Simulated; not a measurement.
MgO (rock salt, Fm-3m) at seven volumes, r²SCAN (plane waves, PAW), scaled uniformly. One row is withheld.

```csv
V (Å³/atom),P (GPa),gap on the k-mesh (eV)
8.453,19.10,6.70
8.732,11.74,6.34
9.010,5.44,6.00
9.289,0.03,5.69
9.568,-4.62,5.39
9.846,?,?
10.125,-12.03,4.85
```

Q: Fit the shown pressures and predict the withheld one.

A: P = (3/2)B₀(x^(7/2) − x^(5/2))[1 + (3/4)(B′ − 4)(x − 1)] with x = (V₀/V)^(2/3). Least squares on the six rows gives V₀ = 9.291 Å³/atom, B₀ = 167 GPa, B′ = 4.08. At V = 9.846, x = 0.9621 and P = -8.61 GPa. The run itself gave -8.61 GPa.

Q: Do the same for the gap.

A: A parabola in y = ln(V/V₀) gives E_g = 5.68 + (-10.2)y + (6)y² eV; at y = 0.0580 that is 5.11 eV. The run gave 5.11 eV.

The cell was relaxed with r²SCAN under the symmetry of its start; phonons on a q-mesh show no instability.

Potentials: the later of the program's two PAW sets.
